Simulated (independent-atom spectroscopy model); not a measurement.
**X-ray reflectivity of GaAs / InP**

Simulated: specular X-ray reflectivity by Parratt recursion with Névot-Croce roughness and Henke factors; no beam divergence or background; θ is the grazing angle of incidence, not 2θ. Photon energy 6930.3 eV; layers from the top.

```
layer  density (g/cm³)  thickness (nm)  roughness of its top (nm)
 GaAs             4.53            39.9                        0.8
  InP             4.81       substrate                       0.94
```

(θ (°), log₁₀ R): (0.080, -0.01), (0.110, -0.01), (0.140, -0.02), (0.170, -0.02), (0.200, -0.03), (0.230, -0.03), (0.260, -0.04), (0.290, -0.06), (0.320, -0.11), (0.350, -0.67), (0.380, -0.95), (0.410, -1.21), (0.440, -1.32), (0.470, -1.70), (0.500, -1.72), (0.530, -1.81), (0.560, -2.11), (0.590, -2.20), (0.620, -2.19), (0.650, -2.37), (0.680, -2.60), (0.710, -2.59), (0.740, -2.61), (0.770, -2.81), (0.800, -2.98), (0.830, -2.95), (0.860, -2.99), (0.890, -3.18), (0.920, -3.32), (0.950, -3.29), (0.980, -3.33), (1.010, -3.51), (1.040, -3.64), (1.070, -3.61), (1.100, -3.64), (1.130, -3.81), (1.160, -3.95), (1.190, -3.93), (1.220, -3.95), (1.250, -4.10), (1.280, -4.25), (1.310, -4.24), (1.340, -4.25), (1.370, -4.38), (1.400, -4.54), (1.430, -4.56), (1.460, -4.55), (1.490, -4.66), (1.520, -4.82), (1.550, -4.86), (1.580, -4.85), (1.610, -4.94), (1.640, -5.10), (1.670, -5.17), (1.700, -5.16), (1.730, -5.23), (1.760, -5.38), (1.790, -5.47), (1.820, -5.48), (1.850, -5.52)

The reflectivity stays below one half from 0.35° on. Away from its ends the grid shows 4 minima deeper than 0.02 in log₁₀ R, and log₁₀ R is -5.5 at 1.85°.
